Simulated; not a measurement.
Consider the following.

Starting cell, hypothetical Re2B (space group P4/nmm):

```
CELL_PARAMETERS angstrom
      3.48660     0.00000     0.00000
      0.00000     3.48660     0.00000
      0.00000     0.00000     5.90785
ATOMIC_POSITIONS crystal
  Re 0.00000 0.00000 0.00000
  Re 0.50000 0.50000 0.00000
  Re 0.50000 0.00000 0.34876
  Re 0.00000 0.50000 0.65124
  B  0.50000 0.00000 0.71147
  B  0.00000 0.50000 0.28853
```

A phonon eigenvector at Γ is frozen into this cell: atom i moves by Q times the vector below, so Q is the largest atomic displacement, in Å. The cell is held.

```tsv
atom	x	y	z
Re1	0.000	0.000	-0.018
Re2	0.000	0.000	-0.018
Re3	0.000	0.000	-0.040
Re4	0.000	0.000	-0.040
B5	0.000	0.000	1.000
B6	0.000	0.000	1.000
```

These are LDA (plane waves to 420 eV, PAW, scalar-relativistic) values and carry that method's errors. k mesh 13×13×8 (Γ-centred), Fermi-Dirac smearing 0.05 eV. The energy includes the smearing's −TS. With partly filled bands, energies and forces of such displacements shift with the k mesh and the smearing. Re2B is run without spin polarisation. Re2B was placed on the given prototype; in this space group it isn't among the measured cells at hand, so it is a hypothetical phase, unless it forms under other conditions. Re2B was relaxed with its symmetry unable to fall, and the resulting cell is a saddle: it has imaginary phonons (93i cm⁻¹) at q = (0.5, 0.5, 0), which a scan at Γ can't show. Spin-orbit coupling is left out, though Re is heavy. ΔE is measured from the undisplaced structure.

The scan covers Q from -0.100 to 0.100 Å in 13 points.

**Question.** Which space group does the distorted structure have?

**Answer.** P4mm (No. 99), lowered from P4/nmm.

**Question.** Is this a single well or a double well?

**Answer.** A single well with its minimum at or next to zero displacement.

**Question.** Is the energy the same for equal positive and negative displacements?

**Answer.** Even: the same for both signs.

**Question.** What is the energy change at Q = 0.100 Å?

**Answer.** 155 meV/cell.

**Question.** What harmonic wavenumber does the curvature at Q = 0 give?

**Answer.** 611 cm⁻¹.

(For displaced atoms, the force is minus the slope of the energy, and its curvature is a force constant, which sets phonon frequencies.)
